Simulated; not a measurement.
ZnCu$_{2}$GeS$_{4}$ in space group I-4 (No. 82; Pearson symbol tI16) at seven volumes, LDA in a plane-wave PAW code, shape and atoms relaxed at each. One row is withheld.

```csv
V (Å³/atom),P (GPa),gap on the k-mesh (eV)
16.029,11.14,1.07
16.558,6.77,0.95
17.086,?,?
17.614,0.00,0.67
18.143,-2.60,0.54
18.671,-4.78,0.42
19.200,-6.62,0.31
```

### Question
Fit the shown pressures and predict the withheld one.

### Answer
Third-order Birch–Murnaghan: P = (3/2)B₀(x^(7/2) − x^(5/2))[1 + (3/4)(B′ − 4)(x − 1)] with x = (V₀/V)^(2/3). Least squares on the six rows gives V₀ = 17.615 Å³/atom, B₀ = 94.30 GPa, B′ = 4.76. At V = 17.086, x = 1.0205 and P = 3.09 GPa. The run itself gave 3.09 GPa.

### Question
Do the same for the gap.

### Answer
A parabola in y = ln(V/V₀) gives E_g = 0.67 + (-4.3)y + (0)y² eV; at y = -0.0305 that is 0.80 eV. The run gave 0.80 eV.

Symmetry was held in the LDA relaxation. No spin polarisation was allowed. Spin–orbit coupling is left out wherever it is not named.

Potentials: the later of the program's two PAW sets.
